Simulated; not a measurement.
A starting guess for CdSnN2:

```
CELL_PARAMETERS angstrom
      1.65213     0.95386     5.47053
     -1.65213     0.95386     5.47053
      0.00000    -1.90772     5.47053
ATOMIC_POSITIONS crystal
  Cd 0.00000 0.00000 0.00000
  Sn 0.50000 0.50000 0.50000
  N  0.75853 0.75853 0.75853
  N  0.24147 0.24147 0.24147
```

What pressure and largest force component does PBEsol (plane waves, PAW) find here?

-4.5 GPa and 0.58 eV/Å.

Cell and atoms are relaxed under the start's symmetry. What changes?

The volume shrinks by 2.2 % and the energy changes by -14 meV/atom; space group R-3m. Structure at the end of this first relaxation, on a coarse k-mesh:
```
CELL_PARAMETERS angstrom
      1.62552     0.93849     5.52481
     -1.62552     0.93849     5.52481
      0.00000    -1.87699     5.52481
ATOMIC_POSITIONS crystal
  Cd 0.00000 0.00000 0.00000
  Sn 0.50000 0.50000 0.50000
  N  0.76117 0.76117 0.76117
  N  0.23883 0.23883 0.23883
```

The start of the workflow was typed in or built on a structure type; neither database checked (COD, Materials Project) lists it. It is a hypothetical layered cell of the α-NaFeO2 type with octahedral cations, not the wurtzite-derived phase known for CdSnN2. The cell was relaxed with PBEsol under the symmetry of its start; whether a distortion lowers the energy is not shown. Scalar-relativistic: spin–orbit coupling is off unless named, which matters more the heavier the elements.

Potentials: the later of the program's two PAW sets.
